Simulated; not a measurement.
Given:

Mg$_{2}$Si (antifluorite type, space group Fm-3m)

```xyz
3
Lattice="0.0000 3.1689 3.1689 3.1689 0.0000 3.1689 3.1689 3.1689 0.0000" Properties=species:S:1:pos:R:3 pbc="T T T"
Si     0.0000     0.0000     0.0000
Mg     1.5845     1.5845     1.5845
Mg     4.7534     4.7534     4.7534
```

E(V) scan at fixed shape, V₀ the volume above. Symmetry pins the atoms to their sites.

Level of theory: r2SCAN (plane waves to 500 eV, PAW, scalar-relativistic). k mesh 9×9×9 (Γ-centred), Fermi-Dirac smearing 0.05 eV. The energy includes the smearing's −TS. Compression counts positive. Mg2Si was relaxed with its symmetry unable to fall. The zero of ΔE is the relaxed starting cell.

The scan covers V/V₀ from 0.900 to 1.100 in 11 points.

**Question.** What is ΔE at V/V₀ = 1.100?

**Answer.** 32.8 meV/atom.

**Question.** What is ΔE at V/V₀ = 0.900?

**Answer.** 45.8 meV/atom.

**Question.** What pressure does the cell carry at V/V₀ = 0.900?

**Answer.** 7.54 GPa.

(A scan under strain: stresses follow from slopes of the energy per volume, elastic moduli from its curvatures.)
